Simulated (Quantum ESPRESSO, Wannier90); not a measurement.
# Wannierisation of SiO2 (Fd-3m)

```
begin unit_cell_cart
ang
    0.0000000000    3.6993650000    3.6993650000
    3.6993650000    0.0000000000    3.6993650000
    3.6993650000    3.6993650000    0.0000000000
end unit_cell_cart
begin atoms_frac
Si  -0.2500000000 -0.2500000000 -0.2500000000
Si   0.5000000000  0.5000000000  0.5000000000
O   -0.3750000000 -0.3750000000  0.1250000000
O   -0.3750000000  0.1250000000 -0.3750000000
O   -0.3750000000 -0.3750000000 -0.3750000000
O    0.1250000000 -0.3750000000 -0.3750000000
end atoms_frac
```

Materials Project entry mp-8352; symmetrised, unrelaxed at this level. COD (Crystallography Open Database) has the formula in 34 space groups, this one among them (matched by group alone). Computed values, not measurements, from PBEsol: Quantum ESPRESSO (norm-conserving PseudoDojo potentials, cutoff 68 Ry, no spin polarisation, no spin-orbit coupling) on a Γ-centred 6×6×6 mesh, then Wannier90. Density: 8×8×8 mesh, cold smearing 0.01 Ry.

A tight-binding model is made by disentanglement and projection with no localisation steps (num_iter = 0), so the 24 orbitals stay atom-like: hydrogen-like Si: s;p; O: s;p, axes along x, y, z; frozen window up to 7.05 eV relative to the valence-band maximum. It follows pw.x to 3.4 meV rms for states up to 6.6 eV relative to the valence-band maximum. Matrix elements depend on this choice of orbitals and windows.

**Question.** Which pairs of orbitals on different sites are coupled most strongly? Give distance, modulus and how many such pairs a cell has.

**Answer.** 
| orbital | orbital | distance of the centres (Å) | modulus (eV) | pairs |
|---|---|---|---|---|
| O s | Si pz | 1.60 | 2.89 | 8 |
| O s | Si py | 1.60 | 2.89 | 8 |
| O s | Si px | 1.60 | 2.89 | 8 |
| O s | Si s | 1.60 | 2.18 | 8 |
| O px | Si s | 1.60 | 1.85 | 8 |
| O py | Si s | 1.60 | 1.85 | 8 |
| O pz | Si s | 1.60 | 1.85 | 8 |
| O px | Si py | 1.60 | 1.79 | 8 |
| O py | Si px | 1.60 | 1.79 | 8 |
| O px | Si pz | 1.60 | 1.79 | 8 |
| O pz | Si px | 1.60 | 1.79 | 8 |
| O py | Si pz | 1.60 | 1.79 | 8 |
| O pz | Si py | 1.60 | 1.79 | 8 |
| Si s | Si s | 3.20 | 0.79 | 4 |
| Si pz | Si pz | 3.20 | 0.52 | 4 |
| Si py | Si py | 3.20 | 0.52 | 4 |
| Si px | Si px | 3.20 | 0.52 | 4 |
| O px | O px | 2.62 | 0.49 | 4 |
| O py | O py | 2.62 | 0.49 | 4 |
| O pz | O pz | 2.62 | 0.49 | 4 |
| O s | O s | 2.62 | 0.38 | 12 |
| O px | O s | 2.62 | 0.37 | 8 |
| O pz | O s | 2.62 | 0.37 | 8 |
| O py | O s | 2.62 | 0.37 | 8 |
| Si px | Si s | 3.20 | 0.29 | 8 |
| Si pz | Si s | 3.20 | 0.29 | 8 |
| Si py | Si s | 3.20 | 0.29 | 8 |
| O px | O py | 2.62 | 0.25 | 8 |
| O py | O pz | 2.62 | 0.25 | 8 |
| O px | O pz | 2.62 | 0.25 | 8 |
